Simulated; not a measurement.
MgS:
Space group P6₃mc (No. 186); a = b = 3.9846 Å, c = 6.3602 Å, α = β = 90.00°, γ = 120.00°

| atom | site | symmetry | x | y | z |
|---|---|---|---|---|---|
| Mg | 2b | 3m. | 0.6667 | 0.3333 | 0.4966 |
| S | 2b | 3m. | 0.3333 | 0.6667 | 0.3784 |

This is the LDA-relaxed structure.

Task: All from LDA in a plane-wave PAW code, unless another level is named. Give the Born charges (a third of the trace).

Result: Mg +1.89, S -1.89 e.

Task: Next, the largest static χ(2) component?

Result: 2.0 pm/V.

Task: Give the electronic dielectric constant ε∞ (DFPT).

Result: 4.15 (xx = yy), 4.27 (zz).

Task: And the static dielectric constant ε0 (ions relaxed, cell fixed)?

Result: 6.48 (xx = yy), 7.14 (zz).

Space group P6_3mc (wurtzite). The workflow started from a Materials Project entry (that database holds measured and hypothetical structures alike); the Crystallography Open Database copy checked does not list it. COD files the formula under space group No. 225, so this cell is another polymorph or a model. Whether it is the stable phase at ambient conditions was not checked. The LDA relaxation kept the symmetry of its start; phonons on a q-mesh show no instability.

Potentials: the later of the program's two PAW sets.
